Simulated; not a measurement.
All-electron card of ZrRh₃

```yaml
crystal:
  lattice:
    - [3.92000, 0.00000, 0.00000]
    - [0.00000, 3.92000, 0.00000]
    - [0.00000, 0.00000, 3.92000]
  atoms:
    - { symbol: Zr, position: [0.00000, 0.00000, 0.00000] }
    - { symbol: Rh, position: [0.00000, 0.50000, 0.50000] }
    - { symbol: Rh, position: [0.50000, 0.00000, 0.50000] }
    - { symbol: Rh, position: [0.50000, 0.50000, 0.00000] }
```

Atom numbers follow the list: Zr1, Rh2, Rh3, Rh4.

The cell comes from COD entry 1539035, which wasn't checked; take it as a given geometry.

Spin polarisation is left out, and whether a magnetic state lies lower isn't shown here.

All numbers are computed: DFT, PBEsol, all-electron LAPW, scalar-relativistic; DFT, PBEsol, PAW with the program's default frozen-core files, scalar-relativistic.

For LAPW: a Γ-centred 9×9×9 k mesh, Fermi–Dirac smearing of 0.08 eV, basis error target 0.5 meV/atom, no spin polarisation. PAW takes a cutoff of 420 eV at this cell (files made with PBE, cores remade for this functional). The runs share mesh, smearing and spin set-up. Values come from LAPW unless marked.

```yaml
Pressure_at_this_cell: -26.5 kbar
Band_gap: "none: with an odd electron count and no spin polarisation the bands can't all be full, a metal in this set-up (in compounds, spin order or a distortion in a larger cell can open a gap)"
Density_of_states_at_the_Fermi_level_0.2_eV_bin: 3.62 states/eV per cell
Löwdin_charges_with_0.32_e_of_the_cell_spilling_out_of_the_atomic_basis_so_their_sizes_and_signs_hang_on_that_basis: Zr1 0.22, Rh2 0.03 e
Bader_charges_from_the_PAW_run: Zr1 +1.62, Rh2 -0.54 e
Volume_per_atom: 15.06 Å³
```

Time and hardware: of two timed runs behind this (inputs of 4 atoms), the shorter took 27 s of wall time and the longer 2.3 min, on one thread of Arm Neoverse V1. Launch command: `dft run input.yaml --threads 1 --pin off --max-ram 4096MiB --backend cpu --events-out ev --progress --plain --runs-dir out`. The hosts were shared, and the program was a development build.
